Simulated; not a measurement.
Polymorphs of Ag, each relaxed with the unnamed program at the r²SCAN level (PAW):

A: A15 (β-W type) (Pm-3n), a = b = c = 5.2265 Å, α = β = γ = 90.00°

B: C15 Laves type (MgCu₂ type, Ag on all sites) (Fd-3m), a = b = c = 7.6364 Å, α = β = γ = 90.00°

C: simple cubic (Pm-3m), a = 2.7149 Å, b = 2.7149 Å, c = 2.7149 Å, α = 90.00°, β = 90.00°, γ = 90.00°

D: β-Sn type (I4_1/amd), a = b = 5.2627 Å, c = 2.7550 Å, α = β = γ = 90.00°

E: fcc (Cu type) (Fm-3m), a = b = c = 4.1048 Å, α = β = γ = 90.00°

F: diamond (Fd-3m), a = 6.098 Å, b = 6.098 Å, c = 6.098 Å, α = 90.00°, β = 90.00°, γ = 90.00°

Problem. Rank these by energy per atom at 0 K (lowest first), as r²SCAN gives it.

Solution. E (+0 meV/atom), A (+93 meV/atom), B (+152 meV/atom), D (+242 meV/atom), C (+333 meV/atom), F (+865 meV/atom)

Constructed cells (a structure type filled with these elements, in neither database checked): C. Typed or built starts, not in the databases checked: A; B; D; F. Not the usual ambient phase: A; B; C; D; F. Unstable at this level: A; C; F. All cells were relaxed under the symmetry of their starts (and spin orders); stability against distortions was not tested throughout. Rows with no word on spin ran without spin polarisation. Scalar-relativistic: spin–orbit coupling is off unless named, which matters more the heavier the elements.

Energies hold the estimated change up to a 700 eV cutoff; steps of a few meV lie near the error of the meshes.

Potentials: the earlier of the program's two PAW sets.
